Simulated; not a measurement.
Li$_{2}$S:
```
Li2S
1.0
    0.00000     2.85282     2.85282
    2.85282     0.00000     2.85282
    2.85282     2.85282     0.00000
Li S
2 1
Direct
  0.25000   0.25000   0.25000
  0.75000   0.75000   0.75000
  0.00000   0.00000   0.00000
```

Relaxed with the unnamed program at the PBE level (PAW). Indices refer to the conventional cell of Fm-3m, a = b = c = 5.706 Å, α = β = γ = 90.00°.

Problem. Simulate the powder diffraction pattern (Cu Kα, λ = 1.54184 Å; lines above 1 %) up to 2θ = 90°.

Solution. Simulated powder pattern, Cu Kα, λ = 1.54184 Å (kinematic, ideal powder, no thermal factors, no anomalous dispersion; the 30 strongest lines at most, above 1 %, up to 2θ = 90°):

| 2θ (°) | d (Å) | I/Imax (%) | hkl |
|---|---|---|---|
| 27.07 | 3.294 | 100 | (111) |
| 31.36 | 2.853 | 23 | (200) |
| 44.94 | 2.017 | 55 | (220) |
| 53.25 | 1.720 | 36 | (311) |
| 55.82 | 1.647 | 4.6 | (222) |
| 65.43 | 1.426 | 8.4 | (400) |
| 72.17 | 1.309 | 14 | (331) |
| 74.35 | 1.276 | 6.0 | (420) |
| 82.89 | 1.165 | 18 | (422) |
| 89.19 | 1.098 | 12 | (511)+(333) |

The PBE relaxation kept the symmetry of its start.

Potentials: the later of the program's two PAW sets.
